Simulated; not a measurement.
## Formation energy of PaCoSi in the BaPtSb-type structure

The computed numbers are results of PBEsol, scalar-relativistic (collinear spin) in a plane-wave PAW code at 420 eV, 10×10×10 k-mesh, Gaussian smearing of 0.05 eV. The datasets are the program's generated set soft_2.

The cell came from substitution into a structure type; whether the compound takes it is for experiment to say.

It takes space group P-6m2 (No. 187, hexagonal). The conventional cell has a = 4.089 Å, b = 4.089 Å, c = 3.420 Å, α = 90.00°, β = 90.00°, γ = 120.00°. Pa (site symmetry -6m2) has 6 Co at 2.91 Å and 6 Si at 2.91 Å as nearest neighbours. Co (site symmetry -6m2) has 3 Si at 2.36 Å as nearest neighbours. Si (site symmetry -6m2) is surrounded by 3 Co at 2.36 Å. (Neighbours are counted to 15 % beyond the shortest distance.)

The elements were computed in their standard states with the same datasets, cutoff and functional (metals past bismuth relaxed, though not below 94.5 % of their measured volumes, the rest of the way estimated from pressure and bulk modulus). Total energies depend on the potentials used, so only differences within one code and one set of settings carry meaning.

Energy of the relaxed cell (3 atoms, smearing extrapolated to zero): -19183.456 eV. Elements, in eV/atom: Pa -13466.883, Co -5092.993, Si -621.493.

Task: What is the formation energy?

Result: [-19183.456 − (1 × -13466.883 + 1 × -5092.993 + 1 × -621.493)] / 3 = -0.70 eV/atom, or -67 kJ per mole of atoms.

The value is for 0 K, without zero-point energy. A negative value shows stability against the elements alone, not against other compounds or structures.

For elements this heavy, spin–orbit coupling would shift levels and gaps; it isn't included here. The run wasn't fully tested for a lower electronic state. The starting moments died out; a magnetic state reached from other starts isn't excluded.

Run time: a run of the calculation behind this (3 atoms in its input, 3 SCF iterations) needed 30 s of wall time on 4 threads of Arm Neoverse V2. Launch command: `dft run input.yaml --threads 4 --pin off --max-ram 4096MiB --backend cpu --events-out ev --progress --plain --runs-dir out`. The host was shared, so the time is rough. The program was a development build.
